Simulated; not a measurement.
Question: Each is relaxed and computed with r²SCAN in a plane-wave PAW code. Which is the only one with a gap?
A) GdSi2Ni2, I4/mmm (Gd on 2a, Si on 4e, Ni on 4d)
B) GdBPd3, cubic perovskite
C) RbGdSe2, R-3m (Se on 6c, Gd on 3b, Rb on 3a)
D) Mg2SiNi3, R-3m (Mg on 6c, Si on 3b, Ni on 9e)

Answer: C, RbGdSe2, R-3m (Se on 6c, Gd on 3b, Rb on 3a). RbGdSe2: gap 2.05 eV (indirect); Mg2SiNi3: metal; GdBPd3: metal; GdSi2Ni2: metal. Caveat: open 4f shells can settle in a state that is not the lowest. Spin orders computed, not proven ground states: RbGdSe2, R-3m (Se on 6c, Gd on 3b, Rb on 3a) ferromagnetic; GdBPd3, cubic perovskite ferromagnetic; GdSi2Ni2, I4/mmm (Gd on 2a, Si on 4e, Ni on 4d) ferromagnetic. Standing as an ambient phase not checked: RbGdSe2, R-3m (Se on 6c, Gd on 3b, Rb on 3a); Mg2SiNi3, R-3m (Mg on 6c, Si on 3b, Ni on 9e); GdBPd3, cubic perovskite; GdSi2Ni2, I4/mmm (Gd on 2a, Si on 4e, Ni on 4d). All cells were relaxed under the symmetry of their starts (and spin orders); stability against distortions was not tested throughout. Rows with no word on spin ran without spin polarisation. No Hubbard U is applied. Spin–orbit coupling is left out wherever it is not named.

Potentials: the later of the program's two PAW sets.
